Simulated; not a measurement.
Values for one crystal, relaxed and computed with plane-wave PAW r²SCAN; other levels are named.

```yaml
volume_per_atom: 17.08 Å³
electronic_character: metallic (no gap)
Formation energy from the elements (no fitted shifts): -1.07 eV/atom
Density of states at the Fermi level: 0.53 states/eV per atom (mean over ±0.08 eV)
```

### Question
Pick the material that matches.
A) EuSi2Rh2, I4/mmm (Eu on 2a, Si on 4e, Rh on 4d)
B) BRh, NiAs type
C) RbBiO3, cubic perovskite
D) TiSi, CsCl type

### Answer
A, EuSi2Rh2, I4/mmm (Eu on 2a, Si on 4e, Rh on 4d)

The workflow started from a Materials Project entry (that database holds measured and hypothetical structures alike); the Crystallography Open Database copy checked does not list it. Its standing as an ambient phase is unchecked. Symmetry was held in the r²SCAN relaxation; whether a distortion lowers the energy is not shown. Spin order of the final state: ferromagnetic, the only order run, not a proven ground state. The 4f shell is in the valence, and the state reached may lie above the lowest one. Other orbital occupations within this spin state were not tried. No Hubbard U is applied. The references are the lowest solids computed at this level, not always the standard phases. Spin–orbit coupling is left out wherever it is not named.

Potentials: the later of the program's two PAW sets.
